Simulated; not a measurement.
## Tl: stiffness from a series of strains

```xyz
1
Lattice="-1.9410 1.9410 1.9410 1.9410 -1.9410 1.9410 1.9410 1.9410 -1.9410" Properties=species:S:1:pos:R:3 pbc="T T T"
Tl    0.0000    0.0000    0.0000
```

The cell is COD entry 9008555, as deposited and not checked against the literature; nothing was relaxed.

No spin–orbit coupling, which matters for the heavy atoms here.

These are results of DFT, LDA, all-electron LAPW, scalar-relativistic, not measurements.

Sampling and basis: a Γ-centred 13×13×13 k mesh, Fermi–Dirac smearing of 0.05 eV, basis error target 0.25 meV/atom, no spin polarisation.

The strain is applied along the Cartesian axes of the cell as listed (the other components stay zero). Fractional coordinates are held (clamped ions).

σ is the change of stress from the unstrained cell, whose pressure is -2.47 GPa (positive in compression); in σ tension is positive, so slopes are stress–strain coefficients at that pressure. In a metal the k mesh adds noise.

Only quantities that a quadratic follows smoothly over the whole series are listed; rougher ones are left out.

| εxx = εyy | σzz (GPa) | σxx (GPa) |
| --- | --- | --- |
| -0.0200 | -1.56 | -1.16 |
| 0.0000 | 0.00 | 0.00 |
| 0.0100 | 0.65 | 0.47 |
| 0.0200 | 1.20 | 0.91 |

(1) Fit the series and read off the stiffness at zero strain.

(2) One run, at εxx = εyy = -0.0100, is withheld. Predict its row.

Results:

(1) Least-squares fits y = p0 + p1 x + p2 x² to the rows give σzz (GPa): p1 = 69, p2 = -450; σxx (GPa): p1 = 51.6, p2 = -300. So 2 C12 = 69 GPa and C11 + C12 = 52 GPa.

(2) The fits give -0.73, -0.55; the run gave -0.74, -0.54.

Timing: 5 timed runs behind this took 8.4 to 20 s of wall time each (median 19 s), on one thread of Arm Neoverse V2 or Intel Xeon 6975P-C (Granite Rapids). Launch command: `dft run input.yaml --threads 1 --pin off --max-ram 3072MiB --backend cpu --events-out ev --progress --plain --runs-dir out`. The hosts were shared with other jobs. The program was a development build.
